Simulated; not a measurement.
According to PBE in a plane-wave PAW code, ScPt3 in the Cu3Au type structure (Pm-3m) relaxes to a = 4.005 Å. Pt has 12 nearest neighbours from 2.83 Å (cuboctahedral). Against the elements it lies at -101 kJ/mol of atoms, with no fitted shifts.

Electronic character: metallic (no gap).

The bulk modulus is 200 GPa.

The workflow started from an entry of the Crystallography Open Database (COD). Its standing as an ambient phase is unchecked. The PBE relaxation kept the symmetry of its start; its stability against distortions is not shown here. No spin polarisation was allowed. The references are the lowest solids computed at this level, not always the standard phases. Spin–orbit coupling is left out wherever it is not named.

Potentials: the later of the program's two PAW sets.
